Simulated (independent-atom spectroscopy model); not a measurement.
X-ray reflectivity of Hf / SiC / Nb / TaN / Al₂O₃

Calculated: specular X-ray reflectivity by Parratt recursion with Névot-Croce roughness and Henke factors; no beam divergence or background; θ is the grazing angle of incidence, not 2θ. Photon energy 8047.8 eV; layers from the top.

| layer | density (g/cm³) | thickness (nm) | roughness of its top (nm) |
| --- | --- | --- | --- |
| Hf | 12.13 | 14.9 | 0.43 |
| SiC | 3.03 | 27.2 | 0.86 |
| Nb | 7.93 | 1.64 | 0.37 |
| TaN | 13.25 | 1.95 | 0.26 |
| Al₂O₃ | 3.95 | substrate | 0.5 |

```
θ (°)  log₁₀ R
 0.07    -0.01
 0.09    -0.01
 0.11    -0.02
 0.13    -0.02
 0.15    -0.03
 0.17    -0.03
 0.19    -0.03
 0.21    -0.04
 0.23    -0.04
 0.25    -0.05
 0.27    -0.06
 0.29    -0.06
 0.31    -0.07
 0.33    -0.09
 0.35    -0.11
 0.37    -0.11
 0.39    -0.14
 0.41    -0.19
 0.43    -0.31
 0.45    -0.38
 0.47    -0.45
 0.49    -0.79
 0.51    -2.10
 0.53    -1.17
 0.55    -1.09
 0.57    -1.80
 0.59    -1.43
 0.61    -0.97
 0.63    -0.98
 0.65    -1.39
 0.67    -2.83
 0.69    -1.74
 0.71    -1.51
 0.73    -1.84
 0.75    -2.98
 0.77    -1.89
 0.79    -1.58
 0.81    -1.72
 0.83    -2.43
 0.85    -2.59
```

The reflectivity stays below one half from 0.43° on. Away from its ends the grid shows 4 minima deeper than 0.02 in log₁₀ R, and log₁₀ R is -2.6 at 0.85°.
